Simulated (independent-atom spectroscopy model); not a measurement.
Calculated: angle-resolved photoelectron peak ratio of a uniform film on a substrate, with effective attenuation lengths from TPP-2M inelastic mean free paths (nominal band gaps) corrected for elastic scattering by the single-scattering albedo, Dirac-Hartree-Slater cross sections, magic-angle geometry in the dipole approximation. Angles are from the surface normal. Film AlAs (3.49 g/cm³) on Si (2.33 g/cm³), photon energy 9251.7 eV, peaks As 2s (film) and Si 1s (substrate).

Attenuation lengths: 12.2 nm for the film peak in the film, 11.7 nm for the substrate peak in the film and 12.1 nm in the substrate.

Q: The model is R = R∞·[1 − exp(−d/(L_f cos θ))]/exp(−d/(L_s cos θ)), with L_f and L_s the lengths of the film and substrate peaks in the film, and R∞ = 0.6013 the ratio of the two bulk signals. How thick is the film?

```tsv
emission angle (°)	film/substrate ratio
0	0.0207
10	0.0210
20	0.0220
30	0.0239
40	0.0271
45	0.0294
50	0.0325
55	0.0365
```

A: d = 0.41 nm. At normal emission 1 − exp(−d/L_f) = 0.0332 and exp(−d/L_s) = 0.966, which gives R ≈ 0.0207.
